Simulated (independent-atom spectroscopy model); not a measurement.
**X-ray reflectivity of ZnSe / GaP / GaAs**

Calculated: specular X-ray reflectivity by Parratt recursion with Névot-Croce roughness and Henke factors; no beam divergence or background; θ is the grazing angle of incidence, not 2θ. Photon energy 8047.8 eV; layers from the top.

| layer | density (g/cm³) | thickness (nm) | roughness of its top (nm) |
| --- | --- | --- | --- |
| ZnSe | 5.03 | 10.4 | 0.48 |
| GaP | 4.14 | 5.2 | 0.38 |
| GaAs | 5.32 | substrate | 0.33 |

| θ (°) | log₁₀ R |
| --- | --- |
| 0.1 | -0.01 |
| 0.15 | -0.02 |
| 0.2 | -0.02 |
| 0.25 | -0.04 |
| 0.3 | -0.18 |
| 0.35 | -0.91 |
| 0.4 | -1.12 |
| 0.45 | -1.61 |
| 0.5 | -2.30 |
| 0.55 | -2.39 |
| 0.6 | -2.23 |
| 0.65 | -2.29 |
| 0.7 | -2.53 |
| 0.75 | -2.88 |
| 0.8 | -3.10 |
| 0.85 | -3.10 |
| 0.9 | -3.16 |
| 0.95 | -3.35 |
| 1 | -3.60 |
| 1.05 | -3.63 |
| 1.1 | -3.52 |
| 1.15 | -3.52 |
| 1.2 | -3.68 |
| 1.25 | -4.04 |
| 1.3 | -4.49 |
| 1.35 | -4.36 |
| 1.4 | -4.12 |
| 1.45 | -4.08 |
| 1.5 | -4.22 |
| 1.55 | -4.52 |
| 1.6 | -4.79 |
| 1.65 | -4.77 |
| 1.7 | -4.71 |
| 1.75 | -4.80 |
| 1.8 | -5.05 |
| 1.85 | -5.25 |
| 1.9 | -5.11 |
| 1.95 | -4.96 |
| 2 | -4.97 |
| 2.05 | -5.19 |
| 2.1 | -5.69 |
| 2.15 | -6.22 |
| 2.2 | -5.71 |
| 2.25 | -5.45 |
| 2.3 | -5.44 |
| 2.35 | -5.65 |
| 2.4 | -6.05 |
| 2.45 | -6.36 |
| 2.5 | -6.18 |
| 2.55 | -6.08 |
| 2.6 | -6.21 |
| 2.65 | -6.60 |
| 2.7 | -6.84 |
| 2.75 | -6.48 |
| 2.8 | -6.27 |
| 2.85 | -6.29 |
| 2.9 | -6.55 |
| 2.95 | -7.25 |
| 3 | -8.18 |
| 3.05 | -7.01 |

The reflectivity stays below one half from 0.35° on. Away from its ends the grid shows 9 minima deeper than 0.02 in log₁₀ R, and log₁₀ R is -7.0 at 3.05°.
